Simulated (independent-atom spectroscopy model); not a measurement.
## BaMg₂: electron backscattering and penetration

Material: BaMg₂, density 3.025 g/cm³ (from a cell in the Crystallography Open Database). Simulated by single-scattering Monte Carlo in a thick homogeneous target (6000 tracks per energy, so values carry statistical noise): Dirac partial-wave elastic cross sections of free atoms and continuous slowing down by the Joy-Luo formula, without straggling or secondary electrons. Tracks are followed down to 3 % of the beam energy or 100 eV, whichever is larger.

Input settings:

```yaml
task: "sem"
elements: ["Ba", "Mg"]
counts: [1, 2]
density: 3.025   # g/cm^3
beam_energy: [2, 10, 20]   # keV
tilt: 0   # deg
```

Beam tilt 0° from the normal.

```
beam (keV)  backscatter coefficient  mean exit energy / beam energy  depth holding 99 % of tracks (nm)  median deposition depth (nm)  radius holding 90 % of exits (nm)
         2                     0.33                            0.70                                 95                            28                                 43
        10                     0.34                            0.72                               1000                           310                                560
        20                     0.35                            0.71                               3200                           940                               1800
```

Run: 1.4 s of CPU time on 1 thread of Intel(R) Xeon(R) Processor @ 2.60GHz (shared host), peak memory 0.87 GiB.
